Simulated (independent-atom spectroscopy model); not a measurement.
## X-ray reflectivity of Si₃N₄ / ZrN / Sn / Si

Model calculation of the specular X-ray reflectivity by Parratt recursion with Névot-Croce roughness and Henke factors; no beam divergence or background; θ is the grazing angle of incidence, not 2θ. Photon energy 10000 eV; layers from the top.

| layer | density (g/cm³) | thickness (nm) | roughness of its top (nm) |
| --- | --- | --- | --- |
| Si₃N₄ | 2.77 | 1.8 | 0.6 |
| ZrN | 6.55 | 4.91 | 0.6 |
| Sn | 6.32 | 2.06 | 0.24 |
| Si | 2.33 | substrate | 0.2 |

```
θ (°)  log₁₀ R
  0.1    -0.01
 0.15    -0.02
  0.2    -0.12
 0.25    -0.30
  0.3    -0.54
 0.35    -0.86
  0.4    -1.28
 0.45    -1.84
  0.5    -2.66
 0.55    -4.70
  0.6    -3.20
 0.65    -2.91
  0.7    -2.90
 0.75    -3.05
  0.8    -3.30
 0.85    -3.64
  0.9    -4.00
 0.95    -4.20
    1    -4.25
 1.05    -4.33
  1.1    -4.49
 1.15    -4.67
  1.2    -4.67
 1.25    -4.51
  1.3    -4.38
 1.35    -4.33
  1.4    -4.38
 1.45    -4.53
  1.5    -4.78
 1.55    -5.11
  1.6    -5.31
 1.65    -5.15
  1.7    -4.95
 1.75    -4.84
  1.8    -4.82
 1.85    -4.88
  1.9    -5.02
 1.95    -5.21
    2    -5.41
 2.05    -5.55
```

The reflectivity stays below one half from 0.3° on. Away from its ends the grid shows 3 minima deeper than 0.02 in log₁₀ R, and log₁₀ R is -5.5 at 2.05°.
